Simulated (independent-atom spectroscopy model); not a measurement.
Calculated thin-foil intensities (RBEB ionisation, xraylib yields and rates) for an ideal detector. Only a fixed set of main lines is modelled (Kα, Kβ; from Sc Lℓ, Lη, Lα, Lβ1-4,6,15, Lγ1-3; from Gd Mα and Mβ, which are rough), and Siegbahn partners within 80 eV are merged at their weighted mean. Lines under 0.5 % are left out. Conditions: 80 keV beam, spectrum up to 20 keV.

Question: Every element of the compound shows at least one peak. Which elements are present, and in what ratio?

```tsv
energy (keV)	relative intensity
1.487	40.2
1.554	0.53
1.686	3.9
1.740	84.0
1.762	1.5
1.836	2.3
1.922	100.0
1.996	42.6
2.035	0.61
2.068	6.3
2.078	0.51
2.347	0.86
14.933	40.2
16.734	6.5
17.013	0.88
```

In this model the signal per atom, relative to the largest, is 0.805 for the peak at 1.487, 1.00 for the peak at 1.922, 0.840 for the peak at 1.740.

Answer: Y₂AlSi₂. Assignments: 1.487 Al Kα1,2, 1.554 Al Kβ1,3, 1.686 Y Lℓ, 1.740 Si Kα1,2, 1.762 Y Lη, 1.836 Si Kβ1,3, 1.922 Y Lα1,2, 1.996 Y Lβ1, 2.035 Y Lβ6, 2.068 Y Lβ3,4, 2.078 Y Lβ2,15, 2.347 Y Lγ2,3, 14.933 Y Kα1,2, 16.734 Y Kβ1,3, 17.013 Y Kβ2. Intensity over signal per atom gives Al 40.2/0.805 ≈ 50, Y 100.0/1.00 ≈ 100, Si 84.0/0.840 ≈ 100, in the ratio 1 : 2 : 2.
